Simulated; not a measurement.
SiOs:
```
CELL_PARAMETERS angstrom
      2.93544     0.00000     0.00000
      0.00000     2.93544     0.00000
      0.00000     0.00000     2.93544
ATOMIC_POSITIONS crystal
  Si 0.50000 0.50000 0.50000
  Os 0.00000 0.00000 0.00000
```

Relaxed with r²SCAN. Special points in fractions of this cell's reciprocal vectors: Γ (0.000, 0.000, 0.000); X (0.000, 0.500, 0.000); M (0.500, 0.500, 0.000); R (0.500, 0.500, 0.500).

List the band energies nearest the Fermi level at these points for the unnamed program at the r²SCAN level (PAW).

In eV from the Fermi level; about four levels below and three above (degenerate sets whole), none deeper than 8.9 eV; points with the same levels are listed once.

| k | below | above |
|---|---|---|
| Γ | -5.96 -5.96 -0.76 -0.76 -0.76 | 2.24 2.24 2.24 |
| X | -4.77 -3.87 -3.87 -0.29 | 1.76 5.04 9.17 9.17 |
| M | -5.07 -5.07 -2.82 -2.82 | 1.54 3.92 4.33 |
| R | -8.19 -8.19 -8.19 -3.56 | 1.69 1.69 2.17 2.17 2.17 |

Space group Pm-3m (CsCl type). The first step of the workflow began from a Materials Project structure, measured or hypothetical; the Crystallography Open Database copy checked does not list it. COD files the formula under space group No. 198. Its standing as an ambient phase is unchecked. Symmetry was held in the r²SCAN relaxation; its stability against distortions is not shown here. The run is not spin-polarised. Spin–orbit coupling is left out wherever it is not named.

Potentials: the later of the program's two PAW sets.
